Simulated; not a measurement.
Ti$_{3}$C$_{2}$S$_{2}$:
```xyz
7
Lattice="3.1485 0.0000 0.0000 -1.5743 2.7267 0.0000 0.0000 0.0000 42.0000" Properties=species:S:1:pos:R:3 pbc="T T F"
S      0.0000     0.0000    16.9753
Ti     0.0000     1.8178    18.5515
C      1.5743     0.9089    19.7462
Ti     0.0000     0.0000    21.0000
C      0.0000     1.8178    22.2538
Ti     1.5743     0.9089    23.4485
S      0.0000     0.0000    25.0247
```
The layer is periodic in x and y and isolated along z.

Relaxed with PBE. Special points in fractions of this cell's reciprocal vectors: Γ (0.000, 0.000, 0.000); M (0.500, 0.000, 0.000); K (0.333, 0.333, 0.000).

Problem. List the band energies nearest the Fermi level at these points for DFT-PBE with PAW potentials.

Solution. In eV from the Fermi level; about four levels below and three above (degenerate sets whole), none deeper than 8.9 eV; points with the same levels are listed once.

| k | below | above |
|---|---|---|
| Γ | -1.62 -1.62 -0.32 -0.03 -0.03 | 0.88 0.88 1.03 |
| M | -1.14 -0.75 -0.67 -0.19 | 1.38 2.51 2.71 |
| K | -2.08 -2.08 -2.05 -2.01 | 2.10 2.10 2.18 |

Space group P-3m1 (M3X2T2 MXene-type). The layer was typed in or built on a layer type; whether it exists free-standing was not checked. Symmetry was held in the PBE relaxation; whether a distortion lowers the energy is not shown. No spin polarisation was allowed.

Potentials: the later of the program's two PAW sets.
